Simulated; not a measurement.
NaCl (NiAs type, P6_3/mmc) at seven volumes, r²SCAN in a plane-wave PAW code, shape and atoms relaxed at each. One row is withheld.

```json
[
 {"V (Å³/atom)": "20.597", "P (GPa)": "3.02", "gap on the k-mesh (eV)": "5.62"},
 {"V (Å³/atom)": "21.276", "P (GPa)": "?", "gap on the k-mesh (eV)": "?"},
 {"V (Å³/atom)": "21.955", "P (GPa)": "0.84", "gap on the k-mesh (eV)": "5.35"},
 {"V (Å³/atom)": "22.634", "P (GPa)": "0.00", "gap on the k-mesh (eV)": "5.24"},
 {"V (Å³/atom)": "23.313", "P (GPa)": "-0.71", "gap on the k-mesh (eV)": "5.13"},
 {"V (Å³/atom)": "23.992", "P (GPa)": "-1.31", "gap on the k-mesh (eV)": "5.03"},
 {"V (Å³/atom)": "24.671", "P (GPa)": "-1.82", "gap on the k-mesh (eV)": "4.94"}
]
```

**Question.** Fit the shown pressures and predict the withheld one.

**Answer.** P = (3/2)B₀(x^(7/2) − x^(5/2))[1 + (3/4)(B′ − 4)(x − 1)] with x = (V₀/V)^(2/3). Least squares on the six rows gives V₀ = 22.634 Å³/atom, B₀ = 25.7 GPa, B′ = 4.62. At V = 21.276, x = 1.0421 and P = 1.83 GPa. The run itself gave 1.84 GPa.

**Question.** Do the same for the gap.

**Answer.** A parabola in y = ln(V/V₀) gives E_g = 5.24 + (-3.7)y + (3)y² eV; at y = -0.0619 that is 5.48 eV. The run gave 5.48 eV.

The first step of the workflow began from a Materials Project structure, measured or hypothetical; the Crystallography Open Database copy checked does not list it. It is not the phase usual at ambient conditions (space group No. 225). The cell was relaxed with r²SCAN under the symmetry of its start; whether a distortion lowers the energy is not shown.

Potentials: the earlier of the program's two PAW sets. The files were generated under PBE; for other functionals the program regenerates the frozen cores, and for LDA and PBEsol the local potential too.
